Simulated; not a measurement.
MgS:
```
MgS
1.0
    0.00000     2.61486     2.61486
    2.61486     0.00000     2.61486
    2.61486     2.61486     0.00000
Mg S
1 1
Cartesian
  0.00000   0.00000   0.00000
  2.61486   2.61486   2.61486
```

Relaxed with the unnamed program at the PBE level (PAW). Indices refer to the conventional cell of Fm-3m, a = b = c = 5.230 Å, α = β = γ = 90.00°.

Simulate the powder diffraction pattern (Cu Kα1, λ = 1.54056 Å; lines above 1 %) up to 2θ = 90°.

Simulated powder pattern, Cu Kα1, λ = 1.54056 Å (kinematic, ideal powder, no thermal factors, no anomalous dispersion; the 30 strongest lines at most, above 1 %, up to 2θ = 90°):

```
2θ (°)  d (Å)  I/Imax (%)    hkl
------  -----  ----------  -----
29.56   3.019         3.7  (111)
34.26   2.615         100  (200)
49.24   1.849          66  (220)
61.36   1.510          22  (222)
72.19   1.307         9.8  (400)
82.40   1.169          27  (420)
```

Symmetry was held in the PBE relaxation.

Potentials: the later of the program's two PAW sets.
